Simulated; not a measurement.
Si in space group Fd-3m (No. 227; Si on 8a, Si on 32e, Si on 96g) under volume change, DFT-PBE with PAW potentials, atoms relaxed at each volume in a fixed cubic cell.

```csv
V (Å³/atom),E − E(relaxed) (meV/atom),P (GPa),gap on the k-mesh (eV)
21.448,42.8,7.03,0.36
22.155,17.9,4.30,0.44
22.862,4.2,1.98,0.50
23.569,0.0,0.00,0.54
24.276,3.9,-1.73,0.54
24.983,14.9,-3.18,0.55
25.691,31.6,-4.40,0.56
```

Question: What does a third-order Birch–Murnaghan fit give for V₀, B₀ and B′?

Answer: V₀ = 23.56 Å³/atom, B₀ = 61.2 GPa, B′ = 4.2.

Question: Reading from the table, does one pressure coefficient describe the gap on both sides of equilibrium?

Answer: No. On this mesh the gap falls under compression, from 0.54 eV at zero pressure to 0.44 eV at 4.30 GPa, but hardly changes under expansion (0.55 eV at -3.18 GPa). The slope changes near equilibrium.

The workflow started from a Materials Project entry (that database holds measured and hypothetical structures alike). Its sites differ from those of the usual phase in this space group: another stacking or structure type. The sites are of the same kinds as in the silicon clathrate II, but the distances from 8a to 32e atoms are much longer than normal Si–Si bonds, so these values shouldn't be taken for that clathrate's. Symmetry was held in the PBE relaxation; whether a distortion lowers the energy is not shown.

Potentials: the later of the program's two PAW sets.
